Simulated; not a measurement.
PS:
```
PS
1.0
    3.47629     0.00000     0.00000
    0.00000     4.20900     0.00000
    0.00000     0.00000    41.00000
P S
4 4
Cartesian
  0.00000   3.92106  21.99341
  1.73814   2.39244  21.99341
  0.00000   0.28794  19.00659
  1.73814   1.81656  19.00659
  0.00000   4.18061  24.08854
  1.73814   2.13288  24.08854
  0.00000   0.02838  16.91146
  1.73814   2.07612  16.91146
```
Free-standing layer in the xy plane with vacuum along z and no interaction between images.

Relaxed with r²SCAN+D4.

Q: Tabulate the total density of states from plane-wave PAW r²SCAN+D4.

A: States/eV per cell of 8 atoms, means over 0.25 eV bins, energy of the bin centre from the Fermi level.

```csv
E (eV),total
-7.85,0.82
-7.60,0.72
-7.35,2.00
-7.10,3.27
-6.85,3.07
-6.60,3.54
-6.35,3.27
-6.10,4.94
-5.85,4.37
-5.60,3.89
-5.35,5.47
-5.10,5.27
-4.85,5.28
-4.60,4.76
-4.35,2.96
-4.10,3.21
-3.85,2.92
-3.60,3.02
-3.35,4.14
-3.10,5.18
-2.85,4.90
-2.60,4.42
-2.35,4.13
-2.10,5.28
-1.85,3.60
-1.60,3.01
-1.35,3.81
-1.10,3.62
-0.85,2.77
-0.60,3.05
-0.35,2.87
-0.10,1.98
0.15,2.57
0.40,2.37
0.65,2.71
0.90,3.27
1.15,3.23
1.40,3.31
1.65,3.86
1.90,2.53
2.15,4.23
2.40,5.90
2.65,4.92
2.90,4.10
3.15,3.60
3.40,3.02
3.65,3.60
3.90,4.16
4.15,2.91
```

Space group Pmna (capped phosphorene-type). The layer was typed in or built on a layer type; whether it exists free-standing was not checked. The cell was relaxed with r²SCAN+D4 under the symmetry of its start; its stability against distortions is not shown here.

Potentials: the later of the program's two PAW sets.
